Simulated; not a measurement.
TiGeS$_{3}$ in space group Pnma (No. 62; Pearson symbol oP20) at seven volumes, LDA in a plane-wave PAW code, shape and atoms relaxed at each. One row is withheld.

| V (Å³/atom) | P (GPa) |
|---|---|
| 17.100 | 5.34 |
| 17.663 | 3.13 |
| 18.227 | 1.37 |
| 18.791 | 0.00 |
| 19.355 | -1.01 |
| 19.918 | -1.69 |
| 20.482 | ? |

Problem. Fit the shown pressures and predict the withheld one.

Solution. Third-order Birch–Murnaghan: P = (3/2)B₀(x^(7/2) − x^(5/2))[1 + (3/4)(B′ − 4)(x − 1)] with x = (V₀/V)^(2/3). Least squares on the six rows gives V₀ = 18.802 Å³/atom, B₀ = 38.28 GPa, B′ = 8.49. At V = 20.482, x = 0.9445 and P = -2.25 GPa. The run itself gave -2.15 GPa.

The workflow started from a Materials Project entry (that database holds measured and hypothetical structures alike); the Crystallography Open Database files this formula in space group No. 62, but the cells were not matched. Its standing as an ambient phase is unchecked. The cell was relaxed with LDA under the symmetry of its start; its stability against distortions is not shown here. No spin polarisation was allowed. A crystal of weakly bound chains computed without a dispersion correction: the cell and the soft elastic constants depend strongly on that.

Potentials: the later of the program's two PAW sets.
